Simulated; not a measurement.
SiNi$_{3}$ (Cu3Au type, Pm-3m) at seven volumes, plane-wave PAW HSE06, scaled uniformly. One row is withheld.

| V (Å³/atom) | P (GPa) |
|---|---|
| 9.429 | 27.77 |
| 9.740 | 16.89 |
| 10.051 | 7.73 |
| 10.361 | 0.02 |
| 10.672 | ? |
| 10.983 | -11.88 |
| 11.294 | -16.43 |

Task: Fit the shown pressures and predict the withheld one.

Result: P = (3/2)B₀(x^(7/2) − x^(5/2))[1 + (3/4)(B′ − 4)(x − 1)] with x = (V₀/V)^(2/3). Least squares on the six rows gives V₀ = 10.363 Å³/atom, B₀ = 235 GPa, B′ = 4.78. At V = 10.672, x = 0.9806 and P = -6.44 GPa. The run itself gave -6.44 GPa.

The HSE06 relaxation kept the symmetry of its start. The workflow began spin-polarised and lost its moments. The hybrid run found no gap, on a coarse k-mesh.

Potentials: the later of the program's two PAW sets.
